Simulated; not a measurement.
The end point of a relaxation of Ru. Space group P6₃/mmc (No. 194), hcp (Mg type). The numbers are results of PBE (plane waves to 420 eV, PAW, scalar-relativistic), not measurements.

```xyz
2
Lattice="2.7220 0.0000 0.0000 -1.3610 2.3573 0.0000 0.0000 0.0000 4.2908" Properties=species:S:1:pos:R:3 pbc="T T T"
Ru     1.3610     0.7858     3.2181
Ru     0.0000     1.5716     1.0727
```

```json
{
 "volume_per_atom": "13.77 Å³",
 "band_gap": "no gap (metallic)",
 "Density of states at the Fermi level": "about 0.84 states/eV/atom (0.05 eV Fermi–Dirac broadening, 20×20×11 k-mesh)",
 "shortest_distances": "Ru–Ru 2.66 Å",
 "k-mesh": "20×20×11"
}
```

No spin polarisation in the result.

It was reached from a disturbed copy of a P6₃/mmc (No. 194) cell (AFLOW prototype A_hP4_194_f (as in C)), against which it lies -1.20 eV/atom.
